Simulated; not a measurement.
The relaxed structure here is a generated cell of TiSi2: the first start was made by placing the elements on the sites of a structure type, and the end was not matched to a known phase here, so it may be hypothetical. Known forms of TiSi2 include space group No. 63, 70.

The end point of a relaxation of TiSi2. Space group P1 (No. 1). Calculation: r2SCAN (plane waves to 500 eV, PAW, scalar-relativistic).

```cif
data_Si8Ti4
_chemical_formula_sum 'Si8 Ti4'
_space_group_name_H-M_alt 'P 1'
_space_group_IT_number 1
_cell_length_a 4.77644
_cell_length_b 4.89896
_cell_length_c 7.76402
_cell_angle_alpha 92.232
_cell_angle_beta 100.214
_cell_angle_gamma 90.159
loop_
_space_group_symop_operation_xyz
  'x, y, z'
loop_
_atom_site_label
_atom_site_type_symbol
_atom_site_fract_x
_atom_site_fract_y
_atom_site_fract_z
_atom_site_occupancy
Si1 Si 0.35417 0.62990 0.55436 1
Si2 Si 0.06450 0.59052 0.24466 1
Si3 Si 0.69771 0.88734 0.78617 1
Si4 Si 0.49777 0.86634 0.18475 1
Si5 Si 0.71587 0.52403 0.98328 1
Si6 Si 0.26370 0.09495 0.43857 1
Si7 Si 0.93662 0.34810 0.61457 1
Si8 Si 0.38609 0.14780 0.93000 1
Ti1 Ti 0.98260 0.09290 0.10732 1
Ti2 Ti 0.82450 0.85605 0.48307 1
Ti3 Ti 0.18297 0.62655 0.89180 1
Ti4 Ti 0.56527 0.37053 0.28554 1
```

```yaml
volume_per_atom: 14.89 Å³
density: 3.87 g/cm³
band_gap: no gap (metallic)
Density of states at the Fermi level: about 0.31 states/eV/atom (0.05 eV Fermi–Dirac broadening, 10×10×6 k-mesh)
shortest_distances: Si–Si 2.36 Å; Si–Ti 2.46 Å; Ti–Ti 2.93 Å
k-mesh: 10×10×6
```

Band energies at high-symmetry points (eV from the Fermi level; labels of this space group; no spin-orbit coupling), from −5 eV up to 2.5 eV:

```
point                                                                                                                                      energies
-----  --------------------------------------------------------------------------------------------------------------------------------------------
Γ            -4.91 -4.84 -4.30 -4.04 -3.50 -3.32 -3.01 -2.60 -2.26 -2.19 -1.64 -1.36 -1.20 -0.88 -0.59 0.24 0.61 1.24 1.56 1.73 1.88 2.08 2.24 2.27
X      -4.97 -4.56 -4.39 -4.29 -3.99 -3.72 -3.31 -2.79 -2.74 -2.15 -1.72 -1.67 -1.47 -1.03 -0.99 -0.29 0.30 0.68 0.87 1.23 1.62 1.64 2.00 2.16 2.42
Y                  -4.64 -4.04 -3.63 -3.45 -3.21 -3.01 -2.68 -2.40 -2.13 -1.94 -1.40 -0.78 -0.44 -0.21 0.02 0.29 1.01 1.52 1.59 1.76 1.91 1.94 2.33
Z           -4.94 -4.67 -4.64 -4.37 -4.01 -3.68 -3.33 -2.74 -2.60 -2.36 -2.15 -1.82 -1.57 -1.10 -0.92 -0.63 0.55 0.66 1.07 1.54 1.70 1.88 2.19 2.42
R2               -4.61 -4.03 -3.46 -3.22 -2.41 -1.76 -1.46 -1.06 -0.88 -0.64 -0.17 0.01 0.19 0.29 0.55 0.80 0.88 1.04 1.36 1.53 1.70 1.94 2.35 2.45
T2            -4.95 -4.31 -4.07 -3.80 -3.09 -3.00 -2.27 -1.91 -1.71 -1.65 -1.47 -1.19 -0.93 -0.39 0.21 0.47 0.85 1.08 1.71 1.76 1.93 2.12 2.27 2.43
U2       -4.70 -4.17 -3.89 -3.64 -3.61 -3.38 -3.18 -2.51 -2.36 -1.86 -1.64 -1.11 -0.67 -0.39 0.00 0.12 0.61 0.87 1.13 1.38 1.65 1.80 2.20 2.25 2.34
V2                  -4.93 -3.24 -2.91 -2.50 -1.82 -1.74 -1.46 -1.12 -0.86 -0.75 -0.70 -0.24 -0.06 0.26 0.33 0.72 0.91 1.06 1.44 1.63 1.99 2.17 2.28
```

The calculation was run without spin polarisation, so it doesn't test for magnetism.

It was reached from a disturbed copy of a Pn-3m (No. 224) cell (AFLOW prototype A2B_cP6_224_b_a (C3, as in Cu2O)), against which it lies -1.70 eV/atom.
